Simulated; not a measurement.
Consider the following.

ScS:
```cif
data_SSc
_chemical_formula_sum 'Sc1 S1'
_space_group_name_H-M_alt 'P 1'
_space_group_IT_number 1
_cell_length_a 3.68333
_cell_length_b 3.68333
_cell_length_c 3.68333
_cell_angle_alpha 60.000
_cell_angle_beta 60.000
_cell_angle_gamma 60.000
loop_
_space_group_symop_operation_xyz
  'x, y, z'
loop_
_atom_site_label
_atom_site_type_symbol
_atom_site_fract_x
_atom_site_fract_y
_atom_site_fract_z
_atom_site_occupancy
Sc1 Sc 0.50000 0.50000 0.50000 1
S1 S 0.00000 0.00000 0.00000 1
```

This is the r²SCAN-relaxed structure.

All from r²SCAN (plane waves, PAW), unless another level is named. Estimate the electronic character.

metallic (no gap).

Give the density of states at the Fermi level.

0.52 states/eV per atom (mean over ±0.08 eV).

And the formation energy from the elements (no fitted shifts)?

-2.13 eV/atom.

Space group Fm-3m (rock salt). The first step of the workflow began from a Materials Project structure, measured or hypothetical; the Crystallography Open Database files this formula in space group No. 225, but the cells were not matched. Whether it is the stable phase at ambient conditions was not checked. Symmetry was held in the r²SCAN relaxation; its stability against distortions is not shown here. The run is not spin-polarised. With an odd number of electrons in the cell and no spin polarisation, the count alone makes it a metal. The references are the lowest solids computed at this level, not always the standard phases.

Potentials: the later of the program's two PAW sets.
